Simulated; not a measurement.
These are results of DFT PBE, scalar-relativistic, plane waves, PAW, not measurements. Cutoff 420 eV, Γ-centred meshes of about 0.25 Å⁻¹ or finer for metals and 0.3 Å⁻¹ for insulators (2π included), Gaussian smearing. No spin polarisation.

A search for K3Lu3Hg2 relaxed 22 candidates briefly (structure types from databases with the species swapped and random cells on Wyckoff sites, of up to 8 atoms) and refined the best few.

Formation energies are uncorrected and refer to the elements' standard structures at the same level. The references include crystalline Hg.

**Question.** What is the best cell found for K3Lu3Hg2?

**Answer.** Space group R-3m (No. 166), trigonal, a = 6.692 Å, c = 25.100 Å. K on a site of symmetry 3m is surrounded by 1 Hg at 3.59 Å, 3 Hg at 3.86 Å, 6 Lu at 4.12 Å and 3 K at 4.25 Å; around K on a site of symmetry -3m lie 6 K at 4.25 Å, 6 Hg at 4.27 Å and 6 Lu at 4.61 Å; Lu has 2 Hg at 3.06 Å, 4 Lu at 3.35 Å, 4 K at 4.12 Å and 2 K at 4.61 Å; Hg is surrounded by 3 Lu at 3.06 Å, 1 K at 3.59 Å, 3 K at 3.86 Å and 3 K at 4.27 Å. It came from a cell built on the sites of a database cell of K3Ag3As2 (R-3m). The next of the refined candidates lies 52 meV/atom higher. Its energy over the elements is +0.16 eV/atom, and it has no gap on the mesh. Its phonons weren't computed. 1 candidate of the short list didn't finish refining.

```
CELL_PARAMETERS angstrom
3.34605 1.93185 8.36661
-3.34605 1.93185 8.36661
0.00000 -3.86369 8.36661
ATOMIC_POSITIONS crystal
K 0.09593 0.09593 0.09593
K 0.90407 0.90407 0.90407
K 0.50000 0.50000 0.50000
Lu 0.50000 0.00000 0.50000
Lu 0.50000 0.50000 0.00000
Lu 0.00000 0.50000 0.50000
Hg 0.76120 0.76120 0.76120
Hg 0.23880 0.23880 0.23880
```

It is the lowest found for this formula, but the separate elements lie lower; larger cells weren't tried. Spin–orbit coupling, which can matter for Hg, is left out. The runs of the search kept here took about 220 CPU minutes on Arm Neoverse V1, a shared host. Some types were kept out of the candidates beforehand, so the set may lack a known form.
